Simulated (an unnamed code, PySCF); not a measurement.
Task: A design asks for highest occupied level -7.9 to -5.2 eV (PBE0/def2-TZVP, PySCF); atomisation energy 830 to 1200 kcal/mol (CCSD(T)/CBS(cc-pVTZ,cc-pVQZ) + [CCSDT(Q) - CCSD(T)]/cc-pVDZ + core + X2C, the unnamed code). Which of the computed substances qualify?

Result: One answer among several that fit: 

| substance | highest occupied level | atomisation energy | conditions |
|---|---|---|---|
| C2H8N2 (SMILES NCCN) | -6.80 eV | 1045.0 kcal/mol | gas phase; level for the anti N-C-C-N conformer at the r2SCAN-D4/def2-SVP geometry; atomisation energy electronic, to ground-state atoms. No spin-orbit coupling |
| C3H4N2 (SMILES c1cn[nH]c1) | -7.20 eV | 940.8 kcal/mol | gas phase; level at the B3LYP-D3(BJ)/def2-SVP geometry; atomisation energy at the B3LYP-D3(BJ)/def2-TZVP geometry, electronic, to ground-state atoms. No spin-orbit coupling |

Stability and synthesis are not judged here.
